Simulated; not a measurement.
## LaAl2, settings compared

Run with:

```bash
dft run input.yaml --threads 1 --pin off --max-ram 2560MiB --backend cpu --events-out ev --progress --plain --runs-dir out
```

Input:

```yaml
crystal:
  lattice:
    - [0.0, 4.036421, 4.036421]
    - [4.036421, 0.0, 4.036421]
    - [4.036421, 4.036421, 0.0]
  atoms:
    - { symbol: Al, position: [0.625, 0.625, 0.625] }
    - { symbol: Al, position: [0.125, 0.625, 0.625] }
    - { symbol: Al, position: [0.625, 0.625, 0.125] }
    - { symbol: Al, position: [0.625, 0.125, 0.625] }
    - { symbol: La, position: [0.0, 0.0, 0.0] }
    - { symbol: La, position: [0.25, 0.25, 0.25] }
  symmetry: { tolerance: 0.0003 }
kpoints:
  mp_grid: { grid: [4, 4, 4], shift: [0, 0, 0] }
magnetization:
  spin_polarized: false
scf:
  occupations: { method: fermi_dirac }
hamiltonian:
  pseudopotentials: { kind: paw }
  xc: r2scan
basis:
  ecutwfc: 500
output:
  forces: true
  stress: true
  eigenvalues: true
```

Origin of the cell: a known structure type with other elements, at an estimated volume, so it need not be a known compound.

The smearing width isn't typed, so it takes its default of 0.1 eV.

Output of this run (shortened):

```
Pseudopotentials: kind: paw
Pseudopotential: Al, paw, valence charge 3, recommended cutoff 500 eV (meta_gga), Al.paw
Pseudopotential: La, paw, valence charge 11, recommended cutoff 500 eV (meta_gga), La.paw
Functional definition: r2SCAN
  exchange = r2scan_x(k0 = k0, k1 = k1, a1 = a1)
  correlation = r2scan_c
Crystal: 6 atoms, lattice volume = 131.528 Å³
Basis set: ecut = 500 eV, 3383 PW (Γ), exchange–correlation on 180×180×180 points (64 copies of the dense FFT grid, shifted against one another)
Bands: 23, of which v1, the nominal top of the filled ones, is band 17 counted from 1 (16 counted from 0)
Symmetry: 48 space group operations
Space group: Fd-3m (ITA 227), of the structure as read, at distance tolerance 1.5e-3 Å
[… 7 lines left out …]
Initial density: superposition of atomic densities (neutral atoms: chi_scale 0, normalization atom), corrected by the library's trained network
Functional: x = r2scan, c = r2scan; τ floored in thin density (d = 2e-4 eV/Å³)
SCF iter   1: F=—  HF=-14694.158192 eV  Δρ=6.80e-3  dr2=8.34e-2  dr2_τ=2.40e-2
SCF iter   2: F=—  HF=-14694.311905 eV  Δρ=3.62e-3  dr2=3.27e-2  dr2_τ=7.55e-4
SCF iter   3: F=—  HF=-14694.304070 eV  Δρ=4.58e-4  dr2=2.73e-4  dr2_τ=1.27e-4
SCF iter   4: F=—  HF=-14694.304276 eV  Δρ=2.39e-4  dr2=9.49e-5  dr2_τ=1.24e-6
SCF iter   5: F=—  HF=-14694.304309 eV  Δρ=5.73e-5  dr2=4.93e-6  dr2_τ=5.34e-8
SCF iter   6: F=—  HF=-14694.304309 eV  Δρ=7.02e-6  dr2=1.21e-7  dr2_τ=2.46e-9
SCF iter   7: F=-14694.304309 eV  HF=-14694.304309 eV  Δρ=1.55e-6  dr2=5.24e-9  dr2_τ=4.36e-11
SCF 1 converged in 7 iterations: F = -14694.304309 eV  dr2 = 5.24e-9
SCF converged after 7 iterations
Free energy (F): -14694.304309 eV
Harris-Foulkes:  -14694.304309 eV  (|F-HF|=4.00e-10)
Internal energy: -14694.181638 eV  (E = F + TS)
E sigma→0 (E₀):  -14694.242974 eV
Entropy (-TS):   -0.122671 eV (-20.445 meV/atom)
Fermi energy:    10.277212 eV
--- Per-component energies (eV) ---
  E_band       = -51.526471
  E_kinetic    = 479.124959
  E_local      = -729.488730  (includes V_loc(G=0)·N_el)
  E_nonlocal   = 226.453482
  E_hartree    = 268.293530
  E_xc         = -412.329040
  E_vxc        = -446.385923  (∫ρ·V_xc dr)
  E_paw        = -12767.516904  (= ΣΔE_a)
  E_vpaw       = -138.646265  (= ΣTr[D̂ρ^β])
  E_aug_tail   = -0.000003  (compensation charges beyond the density's cutoff)
  E_vtau       = 20.828371  (kinetic-family band-sum trace: ∫τ·v_τ [+ j·A + Jᵃ·Aᵃ] dr)
  E_ewald      = -1758.615525
  E_core_change = -0.103407  (= ΣΔE_core)
  E_smearing   = -0.122671  (= −TS)
  Σ components = -14694.304309   (vs F -14694.304309, Δ=0.00e0)
--- Forces (eV/Å), atoms counted from 1 ---
  atom   1  Al     0.000000    -0.000000    -0.000000
  atom   2  Al     0.000000    -0.000000     0.000000
  atom   3  Al     0.000000    -0.000000     0.000000
  atom   4  Al     0.000000    -0.000000     0.000000
  atom   5  La     0.000000    -0.000000    -0.000000
  atom   6  La     0.000000     0.000000     0.000000
  max |Σ_I F_I| component: 1.85e-17 eV/Å
--- Stress (GPa, compression-positive) ---
        1.783808       0.000000       0.000000
        0.000000       1.783808      -0.000000
        0.000000      -0.000000       1.783808
  P = ⅓ Tr σ = 1.7838 GPa (17.838 kbar)
```

The same input was run again with these changes:

1. `scf.convergence.dr2_threshold` default → 1.0e-08; `basis.ecutrho_ratio` default → 6; `scf.mixing.algorithm` default → broyden; `scf.mixing.beta` default → 0.2; `scf.mixing.ndim` default → 16
2. `hamiltonian.hubbard` default → { sites: [{ species: La, l: f, u_eff: 3.0 }], double_counting: amf }; `scf.initial_density.chi_scale` default → 0.1
3. `scf.occupations.width` default → 0.15; `hamiltonian.hubbard` default → { sites: [{ species: La, l: f, u_eff: 2.0 }], double_counting: fll }
4. `magnetization` { spin_polarized: false } → { spin_polarized: true, initial_magnetization: 15 }; `scf.max_iter` default → 50; typed moments: none

```tsv
run	end	SCF iterations	P (GPa)	max force component (eV/Å)	moment (μB)	ΔE(σ→0) (meV/atom)
base	converged	7	1.78	0.000	–	0
1	converged	10	1.78	0.000	–	0.00
2	converged	8	1.78	0.000	–	–
3	converged	8	2.33	0.000	–	–
4	converged	20	1.78	0.000	0.00	0.00
```

Energies are compared only where functional, datasets, charge and starting cell are the same.

Caveats of the base run: no spin-orbit coupling, though heavy elements are present; the k mesh is coarse if the cell is a metal.

Run 4: a starting moment was lost; typed moments were cut to what the open shells hold.

The base run took 3.5 s of wall time on 1 CPU thread(s) of a shared host, from the program's own first density.
